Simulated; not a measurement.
**Phonons of perovskite-structured BaThO₃**

Method: PBEsol, scalar-relativistic; no spin polarisation; PAW, 420 eV, Gaussian smearing of 0.05 eV. The datasets are the program's generated set soft_2.

```xyz
5
Lattice="4.5431 0.0000 0.0000 0.0000 4.5431 0.0000 0.0000 0.0000 4.5431" Properties=species:S:1:pos:R:3 pbc="T T T"
Ba    0.0000    0.0000    0.0000
Th    2.2716    2.2716    2.2716
O     0.0000    2.2716    2.2716
O     2.2716    2.2716    0.0000
O     2.2716    0.0000    2.2716
```

The compound is reported in the structure type of the start. The ideal cubic cell shuts out tilts of the octahedra, which such structures often take.

Force constants come from finite displacements in a 2×2×2 supercell (the unit cell's 6×6×6 k-mesh, folded to it); the long-range dipole term is included. Points in reciprocal vectors of this cell: Γ = (0.000, 0.000, 0.000), X = (0.000, 0.500, 0.000), M = (0.500, 0.500, 0.000), R = (0.500, 0.500, 0.500).

Is the structure dynamically stable along this path, and where does the spectrum end?

No: a branch is imaginary, down to 189i cm⁻¹ at R. The highest frequency is 768 cm⁻¹, at R. Points that don't fit the supercell are interpolated.

Frequencies at the named points (cm⁻¹, imaginary ones negative):
```
point                                                        ω (cm⁻¹)
    Γ          -115 -115 -80 -80 -80 0 0 0 73 138 138 188 484 484 646
    X       -72 -72 -62 -62 54 90 102 102 121 125 125 261 484 484 676
    M    -179 -109 -109 24 84 106 106 114 114 211 211 281 484 485 733
    R  -189 -189 -189 -63 -63 -63 182 182 182 252 252 252 480 480 768
```

The compound is known in this structure, so the unstable mode may be the calculation's: soft modes are sensitive to the volume, the k-mesh, the supercell and spin–orbit coupling, and real crystals can be held by temperature.

Cost: 2.5 min on 4 threads of Arm Neoverse V1, on a shared host, peak memory 3.4 GiB.

 Spin–orbit coupling, which matters for such heavy elements, is left out.
